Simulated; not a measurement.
The computed numbers are results of PBEsol, scalar-relativistic (no spin polarisation) in a plane-wave PAW code at 600 eV, 8×8×8 k-mesh, Gaussian smearing of 0.05 eV. The datasets are the program's generated set soft_2.

A compound XAg has these computed properties.

| Property | Result |
| --- | --- |
| Space group | Pm-3m (No. 221) |
| Conventional cell | a = 4.123 Å, b = 4.123 Å, c = 4.123 Å, α = 90.00°, β = 90.00°, γ = 90.00° |
| Volume | 35.03 Å³/atom |
| Band gap | zero (metallic) |
| Density of states at the Fermi level | 1.2 states/(eV·atom) |
| Formation energy from the elements (0 K, uncorrected) | -0.10 eV/atom |
| Bulk modulus (Birch–Murnaghan) | 26 GPa |

Sites: X on 1a, Ag on 1b.

Q: Which element is X?
A. Ra
B. Fr
C. Th
D. Ac

A: A. X is Ra, so the compound is RaAg.

This is a trial structure made by placing the elements on a prototype's sites, so it needn't be the stable form.

No spin–orbit coupling, a notable omission for heavy elements.

Run times: 5 of the runs behind this (PBEsol single point; inputs of 2 atoms) took 1.5 to 4 s of wall time each (median 1.7 s), on 4 threads (processor not recorded). The program was a development build.
